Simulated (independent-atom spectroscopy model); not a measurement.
X-ray reflectivity of Au / Rh / MgF₂ / Si

Simulated: specular X-ray reflectivity by Parratt recursion with Névot-Croce roughness and Henke factors; no beam divergence or background; θ is the grazing angle of incidence, not 2θ. Photon energy 8047.8 eV; layers from the top.

```tsv
layer	density (g/cm³)	thickness (nm)	roughness of its top (nm)
Au	16.88	13.1	0.84
Rh	10.71	30.3	0.77
MgF₂	2.87	1.61	0.54
Si	2.33	substrate	0.54
```

```
θ (°)  log₁₀ R
 0.07    -0.01
 0.09    -0.02
 0.11    -0.02
 0.13    -0.03
 0.15    -0.03
 0.17    -0.03
 0.19    -0.04
 0.21    -0.04
 0.23    -0.05
 0.25    -0.05
 0.27    -0.06
 0.29    -0.07
 0.31    -0.07
 0.33    -0.08
 0.35    -0.09
 0.37    -0.10
 0.39    -0.11
 0.41    -0.12
 0.43    -0.14
 0.45    -0.17
 0.47    -0.21
 0.49    -0.26
 0.51    -0.34
 0.53    -0.43
 0.55    -0.61
 0.57    -0.83
 0.59    -1.00
 0.61    -1.35
 0.63    -1.50
 0.65    -1.35
 0.67    -1.44
 0.69    -1.59
 0.71    -1.47
 0.73    -1.45
 0.75    -1.66
 0.77    -1.99
 0.79    -1.98
 0.81    -1.95
 0.83    -2.25
 0.85    -2.82
 0.87    -2.49
 0.89    -2.25
 0.91    -2.38
 0.93    -2.70
 0.95    -2.54
 0.97    -2.29
 0.99    -2.31
 1.01    -2.61
 1.03    -2.99
 1.05    -2.83
```

The reflectivity stays below one half from 0.51° on. Away from its ends the grid shows 6 minima deeper than 0.02 in log₁₀ R, and log₁₀ R is -2.8 at 1.05°.
